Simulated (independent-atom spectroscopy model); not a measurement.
# Angle-resolved photoemission from 1.4 nm SiO₂ on SrTiO₃

Calculated: angle-resolved photoelectron peak ratio of a uniform film on a substrate, with effective attenuation lengths from TPP-2M inelastic mean free paths (nominal band gaps) corrected for elastic scattering by the single-scattering albedo, Dirac-Hartree-Slater cross sections, magic-angle geometry in the dipole approximation. Angles are from the surface normal. Film SiO₂ (2.14 g/cm³) on SrTiO₃ (5.12 g/cm³), photon energy 5414.7 eV, peaks Si 1s (film) and Ti 1s (substrate).

Attenuation lengths: 8.14 nm for the film peak in the film, 1.40 nm for the substrate peak in the film and 0.856 nm in the substrate.

The ratio is R = R∞·[1 − exp(−d/(L_f cos θ))]/exp(−d/(L_s cos θ)), with L_f and L_s the first two lengths and R∞ = 2.570 the ratio of the bulk signals, which holds the third.

| emission angle (°) | film/substrate ratio |
| --- | --- |
| 0 | 1.11 |
| 10 | 1.14 |
| 20 | 1.25 |
| 30 | 1.47 |
| 40 | 1.91 |
| 45 | 2.29 |
| 50 | 2.87 |
| 55 | 3.82 |
